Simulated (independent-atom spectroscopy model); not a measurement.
# X-ray reflectivity of ZrN / Sn / HfN / Cr / Si

Simulated: specular X-ray reflectivity by Parratt recursion with Névot-Croce roughness and Henke factors; no beam divergence or background; θ is the grazing angle of incidence, not 2θ. Photon energy 8047.8 eV; layers from the top.

```
layer  density (g/cm³)  thickness (nm)  roughness of its top (nm)
  ZrN             6.59            2.64                       0.51
   Sn             6.36            8.17                       0.49
  HfN            11.98            3.94                       0.16
   Cr             6.37            52.4                       0.54
   Si             2.33       substrate                       0.74
```

| θ (°) | log₁₀ R |
| --- | --- |
| 0.06 | -0.01 |
| 0.07 | -0.01 |
| 0.08 | -0.01 |
| 0.09 | -0.02 |
| 0.1 | -0.02 |
| 0.11 | -0.02 |
| 0.12 | -0.02 |
| 0.13 | -0.02 |
| 0.14 | -0.03 |
| 0.15 | -0.03 |
| 0.16 | -0.03 |
| 0.17 | -0.03 |
| 0.18 | -0.04 |
| 0.19 | -0.04 |
| 0.2 | -0.04 |
| 0.21 | -0.05 |
| 0.22 | -0.05 |
| 0.23 | -0.05 |
| 0.24 | -0.06 |
| 0.25 | -0.07 |
| 0.26 | -0.07 |
| 0.27 | -0.08 |
| 0.28 | -0.09 |
| 0.29 | -0.10 |
| 0.3 | -0.11 |
| 0.31 | -0.12 |
| 0.32 | -0.14 |
| 0.33 | -0.17 |
| 0.34 | -0.21 |
| 0.35 | -0.26 |
| 0.36 | -0.34 |
| 0.37 | -0.44 |
| 0.38 | -0.58 |
| 0.39 | -0.75 |
| 0.4 | -1.01 |
| 0.41 | -1.41 |
| 0.42 | -1.88 |
| 0.43 | -2.77 |
| 0.44 | -2.56 |
| 0.45 | -1.74 |
| 0.46 | -1.49 |
| 0.47 | -1.40 |
| 0.48 | -1.29 |
| 0.49 | -1.14 |
| 0.5 | -1.05 |
| 0.51 | -1.05 |
| 0.52 | -1.09 |
| 0.53 | -1.12 |
| 0.54 | -1.09 |
| 0.55 | -1.06 |

The reflectivity stays below one half from 0.36° on. Away from its ends the grid shows 2 minima deeper than 0.02 in log₁₀ R, and log₁₀ R is -1.1 at 0.55°.
